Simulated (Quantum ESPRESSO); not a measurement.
```yaml
crystal:
  lattice:
    - [0.00000, 5.63534, 5.46795]
    - [5.63534, 0.00000, 5.46795]
    - [5.63534, 5.63534, 0.00000]
  atoms:
    - { symbol: Cs, position: [0.75000, 0.75000, 0.75000] }
    - { symbol: Cs, position: [0.25000, 0.25000, 0.25000] }
    - { symbol: Na, position: [0.50000, 0.50000, 0.50000] }
    - { symbol: La, position: [0.00000, 0.00000, 0.00000] }
    - { symbol: Cl, position: [0.75252, 0.24748, 0.24748] }
    - { symbol: Cl, position: [0.24748, 0.75252, 0.75252] }
    - { symbol: Cl, position: [0.24748, 0.75252, 0.24748] }
    - { symbol: Cl, position: [0.75252, 0.24748, 0.75252] }
    - { symbol: Cl, position: [0.25220, 0.25220, 0.74780] }
    - { symbol: Cl, position: [0.74780, 0.74780, 0.25220] }
```
The cell was made here from a computed Materials Project entry: strained by -2 % along the cube axis and by +1 % across it, atoms relaxed (PBE without dispersion, pw.x of a modified build of Quantum ESPRESSO, symmetry kept). The parent is Cs2NaLaCl6 in Fm-3m; whether this form has been observed was not checked. Stability against distortions was not tested. The run has no spin polarisation.

A lattice sum over point charges, one formal value an element (Cs +1, Na +1, La +3, Cl -1), with no Sternheimer factor, costs far less than a self-consistent run. Taken along the main axis of each site's self-consistent tensor, it gives:

```tsv
site	V along that axis, point charges (a.u.)
Na (atom 3)	-0.004
La (atom 4)	-0.001
Cl1 (atoms 5, 6, 7, 8)	0.035
Cl2 (atoms 9, 10)	0.040
```

Problem. How do the values of PBE PAW (JTH datasets; density from pw.x of Quantum ESPRESSO, gradients reconstructed from it by a script) compare?

Solution. 
| site | Vzz, PAW (a.u.) | PAW over point charges |
|---|---|---|
| Na | -0.046 | 12 |
| La | -0.198 | – |
| Cl1 | 0.235 | 6.6 |
| Cl2 | 0.216 | 5.4 |
  Cores are frozen. Against all-electron runs on small test molecules, this scheme's |Vzz| missed by −3 to −9 % on Cl. Na, La had no test against all-electron runs. Spin–orbit coupling is left out, a limit on La.
